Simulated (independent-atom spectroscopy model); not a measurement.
# X-ray reflectivity of ZrO₂ / GaN

Model calculation of the specular X-ray reflectivity by Parratt recursion with Névot-Croce roughness and Henke factors; no beam divergence or background; θ is the grazing angle of incidence, not 2θ. Photon energy 8047.8 eV; layers from the top.

```tsv
layer	density (g/cm³)	thickness (nm)	roughness of its top (nm)
ZrO₂	5.01	2.87	0.65
GaN	6.15	substrate	0.31
```

(θ (°), log₁₀ R): (0.100, -0.01), (0.150, -0.02), (0.200, -0.02), (0.250, -0.03), (0.300, -0.06), (0.350, -0.55), (0.400, -1.18), (0.450, -1.59), (0.500, -1.92), (0.550, -2.20), (0.600, -2.46), (0.650, -2.69), (0.700, -2.90), (0.750, -3.09), (0.800, -3.25), (0.850, -3.39), (0.900, -3.51), (0.950, -3.61), (1.000, -3.69), (1.050, -3.77), (1.100, -3.84), (1.150, -3.90), (1.200, -3.97), (1.250, -4.04), (1.300, -4.11), (1.350, -4.19), (1.400, -4.27), (1.450, -4.36), (1.500, -4.46), (1.550, -4.56), (1.600, -4.66), (1.650, -4.78), (1.700, -4.90), (1.750, -5.03), (1.800, -5.18), (1.850, -5.33), (1.900, -5.50), (1.950, -5.69), (2.000, -5.89), (2.050, -6.13)

The reflectivity stays below one half from 0.35° on. Away from its ends the grid shows no minima deeper than 0.02 in log₁₀ R, and log₁₀ R is -6.1 at 2.05°.
